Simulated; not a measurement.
This Cs3As structure is the end of a relaxation. The cell was found from a structure generator's guess, not taken from experiment.

These are results of DFT PBE, scalar-relativistic, plane waves, PAW, not measurements. Cutoff 420 eV, Γ-centred mesh, Gaussian smearing, no spin polarisation.

```
Cs As
1.0
    -3.78462    3.78462    3.78462
     3.78462   -3.78462    3.78462
     3.78462    3.78462   -3.78462
Cs As
3 1
Cartesian
  3.7846 0.0000 0.0000
  0.0000 3.7846 0.0000
  0.0000 0.0000 3.7846
  0.0000 0.0000 0.0000
```

The zero of energy is the elements' standard structures at the same level; no fitted shifts are applied.

(1) Find its symmetry and describe it.

(2) How far does it lie from the elements in energy?

(3) Is it a metal?

## Answers

(1) Im-3m (No. 229). Conventional cell: a = 7.569 Å. Cs is surrounded by 2 As at 3.78 Å, 4 Cs at 3.78 Å, 4 As at 5.35 Å and 8 Cs at 5.35 Å; around As lie 6 Cs at 3.78 Å.

(2) +0.01 eV/atom. The formation energy is too near zero to say whether this cell lies below the elements.

(3) There is no gap on the 10×10×10 mesh, but valence and conduction bands meet within 0.015 eV, so at this level it has a zero gap rather than a metal's Fermi surface.

The last run used a 10×10×10 mesh for its 4-atom cell and Gaussian smearing of 0.10 eV. The zero gap may come from the functional, which often closes small gaps, or the cell may be a true semimetal. The reference form of As is held partly by dispersion forces, which this level lacks. A structure relaxed within its symmetry needn't be a true minimum.

Wall-clock times with 4 atoms in the input, where recorded: PBE single point, 2.2 s; PBE cell relaxation (2 runs), 20 to 41 s each. They ran on one thread of Arm Neoverse V1. Launch command: `dft run input.yaml --threads 1 --pin off --max-ram 2048MiB --backend cpu --events-out ev --progress --plain --runs-dir out`. Each time covers all that its run computed. The hosts were shared with other jobs. The program was a development build.
